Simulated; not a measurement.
A run. Input:

Input:
```yaml
crystal:
  lattice:
    - [0.0, 2.1664057506, 2.1664057506]
    - [2.1664057506, 0.0, 2.1664057506]
    - [2.1664057506, 2.1664057506, 0.0]
  atoms:
    - { symbol: Ti, position: [0.0, 0.0, 0.0] }
    - { symbol: C, position: [0.5, 0.5, 0.5] }
kpoints:
  mp_grid: { grid: [16, 16, 16] }
basis: { xc_grid: 2 }
hamiltonian:
  xc: pbe
  pseudopotentials: { kind: paw }
scf:
  occupations: { method: gaussian, width: 0.05 }
relax:
  f_tol: 0.01
  max_steps: 60
  cell: { stress_tol: 0.03 }
output: { eigenvalues: true }
```

Output (shortened):

```
Pseudopotential: Ti, paw, valence charge 12
Pseudopotential: C, paw, valence charge 4
Functional definition: PBE
Crystal: 2 atoms, lattice volume = 20.335 Å³
Basis set: ecut = 420 eV, 411 PW (Γ), exchange–correlation on 48×48×48 points (8 copies of the dense FFT grid, shifted against one another)
Bands: 12, of which v1, the nominal top of the filled ones, is band 8 counted from 1 (7 counted from 0)
Symmetry: 48 space group operations
Space group: Fm-3m (ITA 225), of the structure as read, at distance tolerance 2.7e-5 Å
k-points: 145 of 4096
SCF iter   1: F=—  HF=-2752.271858 eV  |F-HF|=—  |Δ(HF+E_count)|=         —  Δρ=3.75e-3  dr2=2.02e-3  ethr=1.77e-3  ⟨swp⟩=4.3  Hψ=8628  notcnv=0
preconditioner: auto → none
SCF iter   2: F=—  HF=-2752.271418 eV  |F-HF|=—  |Δ(HF+E_count)|=   4.39e-4  Δρ=2.37e-3  dr2=9.38e-4  ethr=1.26e-5  ⟨swp⟩=1.0  Hψ=2900  notcnv=0
SCF iter   3: F=—  HF=-2752.271307 eV  |F-HF|=—  |Δ(HF+E_count)|=   1.12e-4  Δρ=1.75e-4  dr2=1.88e-6  ethr=5.86e-6  ⟨swp⟩=2.0  Hψ=1973  notcnv=0
SCF iter   4: F=—  HF=-2752.271308 eV  |F-HF|=—  |Δ(HF+E_count)|=   1.40e-6  Δρ=3.20e-5  dr2=1.04e-7  ethr=1.18e-8  ⟨swp⟩=2.1  Hψ=2731  notcnv=0
iter 5 did not close the SCF: its close was put off for the readings that it lacked (scf_convergence_deferred on its scf_iter line)
SCF iter   5: F=-2752.271308 eV  HF=-2752.271308 eV  |F-HF|=1.83e-9  |Δ(HF+E_count)|=   1.67e-8  Δρ=6.42e-6  dr2=6.84e-9  ethr=6.53e-10  ⟨swp⟩=2.0  Hψ=2787  notcnv=0
SCF iter   6: F=-2752.271308 eV  HF=-2752.271308 eV  |F-HF|=1.18e-11  |Δ(HF+E_count)|=  1.51e-10  Δρ=4.62e-7  dr2=2.03e-11  ethr=4.27e-11  ⟨swp⟩=1.9  Hψ=5620  notcnv=0
SCF 1 converged in 6 iterations: F = -2752.271308 eV  dr2 = 2.03e-11
relax step   1: F+E_penalty+E_count = -2752.27130803 eV  Δ(F+E_penalty+E_count) = +0.000e0 eV  max|allowed force component| = 0.0 eV/Å  Δτ_max = 0.0000 Å  P = +0.020 GPa  Ω = 20.335 Å³  (6 SCF iters, dr2 threshold 1.00e-7 eV, accepted)
Crystal: 2 atoms, lattice volume = 20.335 Å³
iter 1 solved again at ethr=8.03e-10 eV; its pass at ethr=3.10e-3 eV (dr2=1.28e-7 eV) is discarded
SCF iter   1: F=—  HF=-2752.271307 eV  |F-HF|=—  |Δ(HF+E_count)|=         —  Δρ=4.56e-7  dr2=1.83e-11  ethr=8.03e-10  ⟨swp⟩=3.0  Hψ=13539  notcnv=0
preconditioner: auto → none
iter 2 did not close the SCF: its close was put off for the readings that it lacked (scf_convergence_deferred on its scf_iter line)
SCF iter   2: F=-2752.271308 eV  HF=-2752.271308 eV  |F-HF|=9.09e-13  |Δ(HF+E_count)|=   7.01e-7  Δρ=2.07e-7  dr2=3.89e-12  ethr=1.00e-12  ⟨swp⟩=2.7  Hψ=2924  notcnv=0
iter 3 did not close the SCF: its close was put off for the readings that it lacked (scf_convergence_deferred on its scf_iter line)
SCF iter   3: F=-2752.271308 eV  HF=-2752.271308 eV  |F-HF|=9.09e-13  |Δ(HF+E_count)|=  9.09e-13  Δρ=2.57e-8  dr2=8.61e-14  ethr=1.00e-12  ⟨swp⟩=1.0  Hψ=1740  notcnv=0
iter 4 did not close the SCF: its close was put off for the readings that it lacked (scf_convergence_deferred on its scf_iter line)
SCF iter   4: F=-2752.271308 eV  HF=-2752.271308 eV  |F-HF|=4.55e-13  |Δ(HF+E_count)|=    0.00e0  Δρ=9.97e-9  dr2=9.36e-15  ethr=1.00e-12  ⟨swp⟩=1.0  Hψ=1740  notcnv=0
iter 5 did not close the SCF: its close was put off for the readings that it lacked (scf_convergence_deferred on its scf_iter line)
SCF iter   5: F=-2752.271308 eV  HF=-2752.271308 eV  |F-HF|=4.55e-13  |Δ(HF+E_count)|=  9.09e-13  Δρ=4.20e-9  dr2=2.79e-15  ethr=1.00e-12  ⟨swp⟩=1.0  Hψ=1740  notcnv=0
SCF iter   6: F=-2752.271308 eV  HF=-2752.271308 eV  |F-HF|=0.00e0  |Δ(HF+E_count)|=  9.09e-13  Δρ=3.45e-10  dr2=1.55e-17  ethr=1.00e-12  ⟨swp⟩=2.0  Hψ=4391  notcnv=0
SCF 2 converged in 6 iterations: F = -2752.271308 eV  dr2 = 1.55e-17
relax step   2: F+E_penalty+E_count = -2752.27130803 eV  Δ(F+E_penalty+E_count) = -5.912e-12 eV  max|allowed force component| = 0.0 eV/Å  Δτ_max = 0.0000 Å  P = +0.020 GPa  Ω = 20.335 Å³  stress off target by 2.02e-2 GPa  SCF on the basis re-selected at this …
basis re-selected at this cell: Δ(F+E_penalty+E_count) = -5.912e-12 eV, ΔP =  0.000 GPa vs the last step
the relaxation is at rest under the 48 symmetry operations that the run kept from its start: a minimum is not shown …
SCF converged after 6 iterations
Stability not checked: this state was not tested for a lower state beside it, because too few of the mixer's solves of this state at the end of the SCF gave a …
Free energy (F): -2752.271308 eV
Harris-Foulkes:  -2752.271308 eV  (|F-HF|=0.00e0)
Internal energy: -2752.270551 eV  (E = F + TS)
E sigma→0 (E₀):  -2752.270930 eV
Entropy (-TS):   -0.000757 eV (-0.378 meV/atom)
Fermi energy:    14.668211 eV
--- Per-component energies (eV) ---
  E_band       = -111.180926
  E_kinetic    = 362.275887
  E_local      = -775.970311  (includes V_loc(G=0)·N_el)
  E_nonlocal   = 31.957204
  E_hartree    = 314.925267
  E_xc         = -147.404818
  E_vxc        = -184.080446  (∫ρ·V_xc dr)
  E_paw        = -1145.231766  (= ΣΔE_a)
  E_vpaw       = -175.213947  (= ΣTr[D̂ρ^β])
  E_aug_tail   = 0.000151  (compensation charges beyond the density's cutoff)
  E_ewald      = -1392.822166
  E_smearing   = -0.000757  (= −TS)
  E_closure    = 0.000000  (closes the sum)
  Σ components = -2752.271308   (vs F -2752.271308, Δ=0.00e0)
  [band-id]    e_kinetic+e_local+e_nonlocal+2·e_hartree+e_vxc+e_vpaw+e_augmentation_tail = -111.180926   (vs E_band -111.180926, Δ=5.86e-8)
--- Forces (eV/Å), atoms counted from 1 ---
  atom   1  Ti     0.00000000     0.00000000     0.00000000
  atom   2  C      0.00000000     0.00000000     0.00000000
  max |Σ_I F_I| component: 0.0 eV/Å
--- Stress (GPa, compression-positive) ---
        0.020211       0.000000       0.000000
        0.000000       0.020211       0.000000
        0.000000       0.000000       0.020211
  P = ⅓ Tr σ = 0.0202 GPa (0.202 kbar)
--- Band table (eV; the first three rows and the last of 145) ---
  k-point 0: bands = ["-41.8720", "-17.9066", "-17.9066", "-17.9066", "2.2810", "15.3760", "15.3760", "15.3760", "16.3503", "16.3503", "16.3503", "16.4001"]
  k-point 1: bands = ["-41.8692", "-17.9262", "-17.9084", "-17.9084", "2.3696", "14.9290", "15.1651", "15.1651", "15.7088", "15.7088", "16.5929", "17.3814"]
  k-point 2: bands = ["-41.8613", "-17.9818", "-17.9136", "-17.9136", "2.6300", "14.0500", "14.3948", "14.3948", "15.7919", "15.7919", "16.9244", "18.4443"]
  k-point 144: bands = ["-41.7747", "-18.2092", "-18.2092", "-18.0823", "5.1581", "11.5371", "11.5371", "11.9737", "17.4713", "17.4713", "18.2057", "19.7907"]
--- Relaxed structure (1 steps of the walk, 1 accepted, 1 SCFs on fresh bases) ---
  F+E_penalty+E_count = -2752.27130803 eV   max|allowed force component| = 0.0 eV/Å   (the final SCF, on the basis selected at the relaxed cell)
  cell:  # Å, volume = 20.3352 Å³
    - [0.0, 2.1664057506, 2.1664057506]
    - [2.1664057506, 0.0, 2.1664057506]
    - [2.1664057506, 2.1664057506, 0.0]
  atoms:
    - { symbol: Ti, position: [0.0, 0.0, 0.0] }
    - { symbol: C, position: [0.5, 0.5, 0.5] }
```

Cost: roughly 5 core-seconds on shared cores.

The cell was relaxed with PBE under the symmetry of its start. The run is not spin-polarised.

Potentials: the later of the program's two PAW sets.

The program is a plane-wave DFT code.
